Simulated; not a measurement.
ZnTe (zinc blende, F-43m) at seven volumes, PBE (plane waves, PAW), scaled uniformly. One row is withheld.

```
V (Å³/atom)  P (GPa)  gap on the k-mesh (eV)
-----------  -------  ----------------------
26.837          5.09                    1.53
27.722          3.10                    1.37
28.607             ?                       ?
29.492          0.00                    1.08
30.377         -1.19                    0.94
31.261         -2.20                    0.82
32.146         -3.05                    0.70
```

**Question.** Fit the shown pressures and predict the withheld one.

**Answer.** P = (3/2)B₀(x^(7/2) − x^(5/2))[1 + (3/4)(B′ − 4)(x − 1)] with x = (V₀/V)^(2/3). Least squares on the six rows gives V₀ = 29.494 Å³/atom, B₀ = 43.3 GPa, B′ = 4.65. At V = 28.607, x = 1.0206 and P = 1.42 GPa. The run itself gave 1.42 GPa.

**Question.** Do the same for the gap.

**Answer.** A parabola in y = ln(V/V₀) gives E_g = 1.08 + (-4.6)y + (2)y² eV; at y = -0.0305 that is 1.22 eV. The run gave 1.22 eV.

The PBE relaxation kept the symmetry of its start. Spin–orbit coupling is left out wherever it is not named.

Potentials: the later of the program's two PAW sets.
